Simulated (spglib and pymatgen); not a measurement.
This cell was written in a non-standard basis with a shifted origin.

```
MoSe2
1.0
    3.32115     0.00000   -36.04450
    0.00000     0.00000    36.04450
    1.66057    -2.87620   -36.04450
Mo Se
4 8
Cartesian
  2.93711  -1.32630  -7.81409
  4.59768  -2.28505 -59.53506
  4.59768  -2.28505 -37.07862
  2.93711  -1.32630 -30.27053
  2.93711  -1.32630 -35.42417
  4.59768  -2.28505 -45.51087
  2.93711  -1.32630 -21.83828
  4.59768  -2.28505 -28.61645
  2.93711  -1.32630 -38.73270
  4.59768  -2.28505 -31.92497
  2.93711  -1.32630 -25.14500
  4.59768  -2.28505 -42.20414
```

Determine the space group and list the independent atoms.

Trigonal, point group -3m, Pearson symbol hP12; the primitive cell holds 12 atoms. Sites, in one of the equivalent choices of origin:

Space group P-3m1 (No. 164); a = b = 3.3211 Å, c = 36.0445 Å, α = β = 90.00°, γ = 120.00°

```
atom  site  symmetry       x       y       z
----  ----  --------  ------  ------  ------
Mo      2d       3m.  0.3333  0.6667  0.0944
Mo      2d       3m.  0.6667  0.3333  0.2825
Se      2d       3m.  0.6667  0.3333  0.0485
Se      2d       3m.  0.3333  0.6667  0.3284
Se      2d       3m.  0.3333  0.6667  0.2366
Se      2d       3m.  0.6667  0.3333  0.1403
```

Coordinates from mp-1027692 of the Materials Project (computed, not measured). Worked out with spglib and pymatgen to 0.01 Å.
